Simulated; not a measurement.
CaPd₂ in a hypothetical tetragonal cell (the known compound is a cubic Laves phase):
```
CaPd2
1.0
   -1.87200     1.87200     4.53249
    1.87200    -1.87200     4.53249
    1.87200     1.87200    -4.53249
Pd Ca
2 1
Direct
  0.75000   0.25000   0.50000
  0.25000   0.75000   0.50000
  0.00000   0.00000   0.00000
```

Relaxed with PBEsol. Special points in fractions of this cell's reciprocal vectors: Γ (0.000, 0.000, 0.000); X (0.000, 0.000, 0.500); P (0.250, 0.250, 0.250); N (0.000, 0.500, 0.000); M (0.500, 0.500, -0.500); S (0.293, 0.707, -0.293); S0 (-0.293, 0.293, 0.293); R (-0.085, 0.085, 0.500); G (0.500, 0.500, -0.085).

Q: List the band energies nearest the Fermi level at these points for DFT-PBEsol with spin–orbit coupling with PAW potentials.

A: In eV from the Fermi level; about four levels below and three above (degenerate sets whole), none deeper than 8.9 eV; points with the same levels are listed once.

```tsv
k	below	above
Γ	-0.96 -0.96 -0.02 -0.02	1.03 1.03 2.02 2.02
X	-0.69 -0.69 -0.08 -0.08	1.82 1.82 2.68 2.68
P	-0.73 -0.73 -0.70 -0.70	0.56 0.56 0.88 0.88
N	-0.96 -0.96 -0.58 -0.58	1.79 1.79 3.82 3.82
M	-0.87 -0.87 0.00 0.00	1.02 1.02 3.47 3.47
S	-0.94 -0.94 -0.11 -0.11	0.98 0.98 4.35 4.35
R	-0.94 -0.94 -0.75 -0.75	0.40 0.40 0.66 0.66
```

Space group I4/mmm. The workflow started from an entry of the Crystallography Open Database (COD). It is not the known phase of CaPd₂. The PBEsol relaxation kept the symmetry of its start; whether a distortion lowers the energy is not shown. No spin polarisation was allowed. The volume moved by -23 % from the start of the relaxation. The filed cell has the Ca and Pd sites of the ThCr₂Si₂ type with the third site empty, so it most likely lacks atoms, which explains the large shrinkage. The levels belong to this hypothetical cell, not to real CaPd₂.

Potentials: the later of the program's two PAW sets.
